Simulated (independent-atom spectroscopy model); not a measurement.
**Hf: photoelectron survey**

Material: Hf, density 13.31 g/cm³ (nominal value). Peak areas are calculated for a homogeneous solid (computed cross sections, dipole angular factors, TPP-2M paths, tabulated binding energies of the elements, no chemical shifts). The TPP-2M gap parameter is set to 0, which shortens the paths if the solid is an insulator. At this photon energy non-dipole terms are ignored and TPP-2M is extrapolated. Listed are full shells bound by more than 14 eV, with kinetic energy above 150 eV and area above 1 % of the strongest (a doublet is listed only if both partners pass the cuts on binding and kinetic energy, and then whole if its stronger partner passes 1 %); Auger lines and the 2s levels of N, O and F are left out, and shallow levels are bands in real solids.

Conditions: photon energy 9251.7 eV, 90° between source and analyser.

| binding energy (eV) | assignment | relative intensity |
| --- | --- | --- |
| 29.9 | Hf 5p3/2 | 3.6 |
| 38.0 | Hf 5p1/2 | 2.3 |
| 64.2 | Hf 5s | 2.9 |
| 211.5 | Hf 4d5/2 | 12.0 |
| 220.0 | Hf 4d3/2 | 9.4 |
| 380.7 | Hf 4p3/2 | 26.3 |
| 438.2 | Hf 4p1/2 | 15.4 |
| 538.0 | Hf 4s | 15.9 |
| 1662.0 | Hf 3d5/2 | 54.2 |
| 1716.0 | Hf 3d3/2 | 41.6 |
| 2107.0 | Hf 3p3/2 | 100.0 |
| 2365.0 | Hf 3p1/2 | 55.8 |
| 2601.0 | Hf 3s | 49.6 |
